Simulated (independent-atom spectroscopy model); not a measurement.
**Photoelectron survey of LiMnCrO₄**

Material: LiMnCrO₄, density 4.028 g/cm³ (from a DFT-relaxed cell). Peak areas are calculated for a homogeneous solid (computed cross sections, dipole angular factors, TPP-2M paths, tabulated binding energies of the elements, no chemical shifts). The TPP-2M gap parameter is set to 0, which shortens the paths if the solid is an insulator. Listed are full shells bound by more than 14 eV, with kinetic energy above 150 eV and area above 1 % of the strongest (a doublet is listed only if both partners pass the cuts on binding and kinetic energy, and then whole if its stronger partner passes 1 %); Auger lines and the 2s levels of N, O and F are left out, and shallow levels are bands in real solids.

Conditions: photon energy 1486.7 eV, 45° between source and analyser.

```
binding energy (eV)  assignment  relative intensity
               42.2       Cr 3p                15.1
               47.2       Mn 3p                18.1
               74.1       Cr 3s                 6.9
               82.3       Mn 3s                 7.8
              532.0        O 1s               100.0
              574.1    Cr 2p3/2                68.8
              583.8    Cr 2p1/2                35.4
              638.7    Mn 2p3/2                76.1
              649.9    Mn 2p1/2                39.1
              696.0       Cr 2s                29.7
              769.1       Mn 2s                29.7
```

Question: How do the shares of the listed intensity compare with the atomic fractions?

Answer: Mn: 40.0 % of the intensity, 14.3 % of the atoms; Cr: 36.5 % of the intensity, 14.3 % of the atoms; O: 23.4 % of the intensity, 57.1 % of the atoms. Subshell cross sections and mean free paths differ from peak to peak. No peak is listed for Li (not excited, outside the range or under the cut).
